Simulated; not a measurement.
A run. Input:

Input:
```yaml
crystal:
  lattice:
    - [-1.5870774936, 1.5870774936, 3.8886549487]
    - [1.5870774936, -1.5870774936, 3.8886549487]
    - [1.5870774936, 1.5870774936, -3.8886549487]
  atoms:
    - { symbol: Mo, position: [0.0, 0.0, 0.0] }
    - { symbol: Si, position: [0.3352204015, 0.3352204015, 0.0] }
    - { symbol: Si, position: [0.6647795985, 0.6647795985, 0.0] }
kpoints:
  mp_grid: { grid: [18, 18, 18] }
  band_path:
    path:
      - [[0.0, 0.0, 0.0], [0.0, 0.0, 0.5], [0.25, 0.25, 0.25], [0.0, 0.5, 0.0], [0.0, 0.0, 0.0], [0.5, 0.5, -0.5], [0.2916425636, 0.7083574364, -0.2916425636]]  # Γ-X-P-N-Γ-M-S
      - [[-0.2916425636, 0.2916425636, 0.2916425636], [0.0, 0.0, 0.0]]  # S_0-Γ
      - [[0.0, 0.0, 0.5], [-0.0832851271, 0.0832851271, 0.5]]  # X-R
      - [[0.5, 0.5, -0.0832851271], [0.5, 0.5, -0.5]]  # G-M
    npoints: 12
basis: { xc_grid: 2 }
hamiltonian:
  xc: lda
  pseudopotentials: { kind: paw }
scf:
  n_extra_bands: 8
  convergence: { dr2_threshold: 0.0000000001 }
  occupations: { method: gaussian, width: 0.05 }
checkpoint: { write: metal.run }
output:
  forces: true
  stress: true
  eigenvalues: true
  cutoff_correction: 700 eV
  dos:
    e_range: [-15.0, 12.0]
    de: 0.05
    nscf_kmesh: { grid: [27, 27, 27] }
    projected: { site_lists: { cell: [Mo, Si] } }
```

Output (shortened):

```
basis.fft_grid_basis auto: the FFT boxes are laid along the combinations [[1, 0, 1], [0, 1, 1], [0, 0, 1]] of the cell's own vectors, 3.174, 3.174 and 4.490 Å …
Pseudopotential: Mo, paw, valence charge 14
Pseudopotential: Si, paw, valence charge 4
Functional definition: SPW92
Crystal: 3 atoms, lattice volume = 39.179 Å³
Basis set: ecut = 420 eV, 769 PW (Γ), FFT grids on a1+a3, a2+a3, a3, exchange–correlation on 48×48×64 points (8 copies of the dense FFT grid, shifted against one another)
Bands: 19, of which v1, the nominal top of the filled ones, is band 11 counted from 1 (10 counted from 0)
Symmetry: 16 space group operations
Space group: I4/mmm (ITA 139), of the structure as read, at distance tolerance 3.4e-5 Å
k-points: 480 of 5832
SCF iter   1: F=—  HF=-6061.928396 eV  |F-HF|=—  |Δ(HF+E_count)|=         —  Δρ=7.13e-3  dr2=1.19e-2  ethr=1.77e-3  ⟨swp⟩=5.4  Hψ=50164  notcnv=0  defer=5
preconditioner: auto → Kerker (q_TF=auto, 2.478 Å⁻¹)
SCF iter   2: F=—  HF=-6061.925968 eV  |F-HF|=—  |Δ(HF+E_count)|=   2.43e-3  Δρ=3.97e-3  dr2=4.38e-3  ethr=5.41e-5  ⟨swp⟩=1.0  Hψ=12960  notcnv=0  defer=459
SCF iter   3: F=—  HF=-6061.924650 eV  |F-HF|=—  |Δ(HF+E_count)|=   1.32e-3  Δρ=3.85e-4  dr2=4.32e-5  ethr=1.99e-5  ⟨swp⟩=2.4  Hψ=12837  notcnv=0  defer=459
SCF iter   4: F=—  HF=-6061.924629 eV  |F-HF|=—  |Δ(HF+E_count)|=   2.05e-5  Δρ=6.97e-5  dr2=1.66e-6  ethr=1.96e-7  ⟨swp⟩=2.6  Hψ=12226  notcnv=0  defer=459
SCF iter   5: F=—  HF=-6061.924630 eV  |F-HF|=—  |Δ(HF+E_count)|=   8.88e-7  Δρ=7.90e-6  dr2=1.20e-8  ethr=7.53e-9  ⟨swp⟩=2.3  Hψ=11065  notcnv=0  defer=459
SCF iter   6: F=—  HF=-6061.924630 eV  |F-HF|=—  |Δ(HF+E_count)|=  3.58e-10  Δρ=1.45e-6  dr2=5.15e-10  ethr=5.45e-11  ⟨swp⟩=2.3  Hψ=12606  notcnv=0  defer=459
SCF iter   7: F=-6061.924630 eV  HF=-6061.924630 eV  |F-HF|=3.64e-12  |Δ(HF+E_count)|=  6.73e-11  Δρ=1.69e-7  dr2=9.01e-12  ethr=1.00e-12  ⟨swp⟩=7.8  Hψ=36901  notcnv=0
SCF 1 converged in 7 iterations: F = -6061.924630 eV  dr2 = 9.01e-12
NSCF: frozen V_eff on 112 k-points
NSCF: frozen V_eff on 1470 k-points
SCF converged after 7 iterations
Free energy (F): -6061.924630 eV
Harris-Foulkes:  -6061.924630 eV  (|F-HF|=3.64e-12)
Internal energy: -6061.924292 eV  (E = F + TS)
E sigma→0 (E₀):  -6061.924461 eV
Entropy (-TS):   -0.000338 eV (-0.113 meV/atom)
Estimated correction to a cutoff of 700 eV: -0.001584 eV
Fermi energy:    16.222790 eV
--- Per-component energies (eV) ---
  E_band       = -41.209958
  E_kinetic    = 534.556336
  E_local      = -1139.895724  (includes V_loc(G=0)·N_el)
  E_nonlocal   = 200.349327
  E_hartree    = 423.975666
  E_xc         = -297.876984
  E_vxc        = -330.610260  (∫ρ·V_xc dr)
  E_paw        = -4061.929563  (= ΣΔE_a)
  E_vpaw       = -153.561030  (= ΣTr[D̂ρ^β])
  E_aug_tail   = 0.000016  (compensation charges beyond the density's cutoff)
  E_ewald      = -1721.744844
  E_core_change = 0.641478  (= ΣΔE_core)
  E_smearing   = -0.000338  (= −TS)
  E_closure    =  0.000000  (closes the sum)
  Σ components = -6061.924630   (vs F -6061.924630, Δ=0.00e0)
  [band-id]    e_kinetic+e_local+e_nonlocal+2·e_hartree+e_vxc+e_vpaw+e_augmentation_tail = -41.210004   (vs E_band -41.209958, Δ=-4.62e-5)
--- Forces (eV/Å), atoms counted from 1 ---
  atom   1  Mo     0.00000000     0.00000000     0.00000000
  atom   2  Si     0.00000000     0.00000000     0.00002061
  atom   3  Si     0.00000000     0.00000000    -0.00002061
  max |Σ_I F_I| component: 4.16e-17 eV/Å
--- Stress (GPa, compression-positive) ---
        0.000806       0.000000       0.000000
        0.000000       0.000806       0.000000
        0.000000       0.000000       0.001447
  P = ⅓ Tr σ = 0.0010 GPa (0.010 kbar)
--- Band table (eV; the first three rows and the last of 480) ---
  k-point 0: bands = ["-44.3253", "-18.5541", "-18.4588", "-18.4588", "2.6478", "9.6892", "12.8419", "13.0170", "13.5462", "13.5462", "16.6020", "19.4136", "19.5027", "19.8006", "19.8006", "20.4189", "21.4939", "21.4939", "26.8826"]
  k-point 1: bands = ["-44.3241", "-18.5524", "-18.4675", "-18.4661", "2.7461", "9.7778", "12.4171", "13.0476", "13.2922", "14.0094", "16.2175", "19.1705", "19.6257", "19.6764", "19.8503", "20.6518", "21.6777", "21.9624", "27.2760"]
  k-point 2: bands = ["-44.3204", "-18.5475", "-18.4918", "-18.4871", "3.0361", "10.0261", "11.8589", "12.6798", "13.1422", "14.6150", "15.3053", "18.6957", "19.6195", "19.9580", "19.9698", "20.9141", "22.3847", "22.8587", "26.3059"]
  k-point 479: bands = ["-44.3246", "-18.5821", "-18.4607", "-18.4607", "4.6037", "5.9900", "12.5358", "13.9607", "15.6186", "15.6186", "15.7696", "15.7696", "16.7428", "21.0202", "21.5237", "22.3385", "24.5503", "25.2742", "25.2742"]
```

Cost: about 120 core-seconds (a rough figure) on shared cores.

Symmetry was held in the LDA relaxation; of distortions, only those at the zone centre were tested. No spin polarisation was allowed. Scalar-relativistic: spin–orbit coupling is off unless named, which matters more the heavier the elements.

Potentials: the later of the program's two PAW sets.

The program is a plane-wave DFT code.
